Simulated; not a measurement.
Given:

TiSi2:
```cif
data_Si2Ti
_chemical_formula_sum 'Si2 Ti1'
_space_group_name_H-M_alt 'P4/mmm'
_space_group_IT_number 123
_space_group_name_Hall '-P 4 2'
_cell_length_a 4.40371
_cell_length_b 4.40371
_cell_length_c 2.68411
_cell_angle_alpha 90.000
_cell_angle_beta 90.000
_cell_angle_gamma 90.000
loop_
_atom_site_label
_atom_site_type_symbol
_atom_site_symmetry_multiplicity
_atom_site_Wyckoff_symbol
_atom_site_fract_x
_atom_site_fract_y
_atom_site_fract_z
_atom_site_occupancy
Si1 Si 2 f 0.00000 0.50000 0.00000 1
Ti1 Ti 1 b 0.00000 0.00000 0.50000 1
```

This is the PBE-relaxed structure.

**Question.** All from PBE in a plane-wave PAW code, unless another level is named. Estimate the electronic character.

**Answer.** metallic (no gap).

**Question.** Predict the density of states at the Fermi level.

**Answer.** 0.51 states/eV per atom (mean over ±0.08 eV).

**Question.** What about the formation energy from the elements (no fitted shifts)?

**Answer.** -0.15 eV/atom.

The cell is a constructed one: a structure type filled with these elements; neither database checked (COD, Materials Project) lists it. It is not the phase usual at ambient conditions (space group No. 63, 70). Symmetry was held in the PBE relaxation; whether a distortion lowers the energy is not shown. The run is not spin-polarised. The references are the lowest solids computed at this level, not always the standard phases.

Potentials: the later of the program's two PAW sets.
